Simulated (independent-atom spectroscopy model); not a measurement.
## Angle-resolved photoemission from 1.5 nm Fe on MgO

Simulated: angle-resolved photoelectron peak ratio of a uniform film on a substrate, with effective attenuation lengths from TPP-2M inelastic mean free paths (nominal band gaps) corrected for elastic scattering by the single-scattering albedo, Dirac-Hartree-Slater cross sections, magic-angle geometry in the dipole approximation. Angles are from the surface normal. Film Fe (7.74 g/cm³) on MgO (3.58 g/cm³), photon energy 9251.7 eV, peaks Fe 1s (film) and Mg 1s (substrate).

Attenuation lengths: 2.53 nm for the film peak in the film, 8.14 nm for the substrate peak in the film and 12.8 nm in the substrate.

The ratio is R = R∞·[1 − exp(−d/(L_f cos θ))]/exp(−d/(L_s cos θ)), with L_f and L_s the first two lengths and R∞ = 5.437 the ratio of the bulk signals, which holds the third.

```csv
emission angle (°),film/substrate ratio
0,2.92
10,2.96
20,3.09
30,3.33
40,3.73
45,4.00
50,4.36
55,4.83
```
